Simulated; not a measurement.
hypothetical SiGe (space group P-6m2)

```
SiGe
1.0
    3.60580     0.00000     0.00000
   -1.80290     3.12272     0.00000
    0.00000     0.00000     3.15977
Ge Si
1 1
Direct
  0.00000   0.00000   0.00000
  0.66667   0.33333   0.50000
```

The slice is a (-1 1 0 0) plane (indices of the conventional cell) through the point (0.000, 0.000, 0.000) (fractional), spanned by u = [001] and v = [110] in vectors of this cell: u (3.16 Å) and v (3.61 Å, at 90° to u). It covers one period; positions are fractions (u, v).

The numbers are results of PBEsol (plane waves to 420 eV, PAW, scalar-relativistic), not measurements. k mesh 15×15×15. These are valence fields of a PAW run, semicore shells included where kept as valence: close to a nucleus they are smooth pseudo fields. SiGe was placed on the given prototype; in this space group it isn't among the measured cells at hand, so it is a hypothetical phase, unless it forms under other conditions. SiGe was relaxed with its symmetry unable to fall.

Three fields on this plane, each scaled to ten steps between its own extremes (0 low, 9 high; the total valence density on a logarithmic scale, the potential cut 8 eV below its top; x marks points blanked near nuclei; v = 0 in the bottom row):

Map A
```
|xxxxxx8532358xxxxx|
|xxxxxx7532357xxxxx|
|xxxxx964333469xxxx|
|xxxx98643334689xxx|
|xxx9865444445689xx|
|777665554445556677|
|444444555555544444|
|222334455555443322|
|011234455555443211|
|000123455555432100|
|011234455555443211|
|222334455555443322|
|444444555555544444|
|777665554445556677|
|xxx9865444445689xx|
|xxxx98643334689xxx|
|xxxxx964333469xxxx|
|xxxxxx7532357xxxxx|
|xxxxxx8532358xxxxx|
|xxxxxx8532358xxxxx|
```

Map B
```
|xxxxxx3200023xxxxx|
|xxxxxx4310134xxxxx|
|xxxxx554212455xxxx|
|xxxx56653335665xxx|
|xxx6777655567776xx|
|566788887778888766|
|556678899999887665|
|334567899999876543|
|112357899999875321|
|001357899999875310|
|112357899999875321|
|334567899999876543|
|556678899999887665|
|566788887778888766|
|xxx6777655567776xx|
|xxxx56653335665xxx|
|xxxxx554212455xxxx|
|xxxxxx4310134xxxxx|
|xxxxxx3200023xxxxx|
|xxxxxx3200023xxxxx|
```

Map C
```
|xxxxxx0578750xxxxx|
|xxxxxx2688862xxxxx|
|xxxxx046888640xxxx|
|xxxx02578887520xxx|
|xxx0256777776520xx|
|113456666666665431|
|666776654445667766|
|888876532223567888|
|999876421012467899|
|999876420002467899|
|999876421012467899|
|888876532223567888|
|666776654445667766|
|113456666666665431|
|xxx0256777776520xx|
|xxxx02578887520xxx|
|xxxxx046888640xxxx|
|xxxxxx2688862xxxxx|
|xxxxxx0578750xxxxx|
|xxxxxx0578750xxxxx|
```

Q: Assign the maps to these fields: electron localisation function (ELF); valence electron density; electrostatic potential energy of an electron, from the cell's mean.

A: A is the valence electron density; B is the electron localisation function (ELF); C is the electrostatic potential energy of an electron, from the cell's mean.
